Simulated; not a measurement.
Task: Each is relaxed and computed with DFT-r²SCAN with PAW potentials. Which is the only metal?
A. MnSi, P2_13 (Mn on 4a, Si on 4a)
B. SiO2, Pbcn (Si on 4c, O on 8d)
C. MnF2, rutile
D. SiC, P6_422 (Si on 3c, C on 3d)

Result: A, MnSi, P2_13 (Mn on 4a, Si on 4a). MnSi: metal; MnF2: gap 3.00 eV (indirect); SiO2: gap 6.75 eV (direct); SiC: gap 1.18 eV (indirect). Spin orders computed, not proven ground states: MnSi, P2_13 (Mn on 4a, Si on 4a) ferromagnetic; MnF2, rutile antiferromagnetic. Typed or built starts, not in the databases checked: SiC, P6_422 (Si on 3c, C on 3d). Not the usual ambient phase: SiO2, Pbcn (Si on 4c, O on 8d); SiC, P6_422 (Si on 3c, C on 3d). All cells were relaxed under the symmetry of their starts (and spin orders); stability against distortions was not tested throughout. No Hubbard U is applied.

Potentials: the later of the program's two PAW sets.
